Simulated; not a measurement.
AlN:
Space group Fm-3m (No. 225); a = 4.0445 Å, b = 4.0445 Å, c = 4.0445 Å, α = 90.00°, β = 90.00°, γ = 90.00°

```tsv
atom	site	symmetry	x	y	z
Al	4b	m-3m	0.5000	0.5000	0.5000
N	4a	m-3m	0.0000	0.0000	0.0000
```
(The calculation used a cell of 2 atoms; values per cell refer to that cell.)

Relaxed with PBEsol.

Give the optical modes at the zone centre with their infrared activity from DFPT, PBEsol in a plane-wave PAW code.

Transverse frequencies, without the LO–TO term; a row sums one degenerate level.

```json
[
 {"ω (cm⁻¹)": "463", "degeneracy": "3", "IR ((D/Å)²/amu)": "66.16", "activity": "IR", "symmetry": "T1u"}
]
```

How high does the top mode go among those that the LO–TO term moves?

875 cm⁻¹ for q along x.

This is a known high-pressure phase of the composition, computed here at zero pressure and temperature. The PBEsol relaxation kept the symmetry of its start; phonons on a q-mesh show no instability. The volume moved by -16 % from the start of the relaxation.

Potentials: the earlier of the program's two PAW sets. The files were generated under PBE; for other functionals the program regenerates the frozen cores, and for LDA and PBEsol the local potential too.
